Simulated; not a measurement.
Bi₂Se₃ in space group R-3m (No. 166; Bi on 6c, Se on 3a, Se on 6c) under volume change, PBE+D3(BJ) in a plane-wave PAW code, shape and atoms relaxed at each volume.

```json
[
 {"V (Å³/atom)": "26.506", "E − E(relaxed) (meV/atom)": "14.6", "P (GPa)": "3.03", "gap on the k-mesh (eV)": "0.04"},
 {"V (Å³/atom)": "27.352", "E − E(relaxed) (meV/atom)": "…", "P (GPa)": "…", "gap on the k-mesh (eV)": "…"},
 {"V (Å³/atom)": "28.198", "E − E(relaxed) (meV/atom)": "0.0", "P (GPa)": "0.00", "gap on the k-mesh (eV)": "0.16"},
 {"V (Å³/atom)": "29.044", "E − E(relaxed) (meV/atom)": "…", "P (GPa)": "…", "gap on the k-mesh (eV)": "…"},
 {"V (Å³/atom)": "29.890", "E − E(relaxed) (meV/atom)": "9.0", "P (GPa)": "-1.46", "gap on the k-mesh (eV)": "0.40"},
 {"V (Å³/atom)": "30.736", "E − E(relaxed) (meV/atom)": "17.3", "P (GPa)": "-1.66", "gap on the k-mesh (eV)": "0.55"}
]
```

Q: Complete the blanks.

A: 
- 29.044, E − E(relaxed) (meV/atom): 2.6
- 29.044, P (GPa): -0.96
- 29.044, gap on the k-mesh (eV): 0.26
- 27.352, E − E(relaxed) (meV/atom): 3.3
- 27.352, P (GPa): 1.32
- 27.352, gap on the k-mesh (eV): 0.09

Q: What does a third-order Birch–Murnaghan fit give for V₀, B₀ and B′?

A: V₀ = 28.17 Å³/atom, B₀ = 35.5 GPa, B′ = 12.1.

Symmetry was held in the PBE+D3(BJ) relaxation. Spin–orbit coupling is left out wherever it is not named.

Potentials: the earlier of the program's two PAW sets.
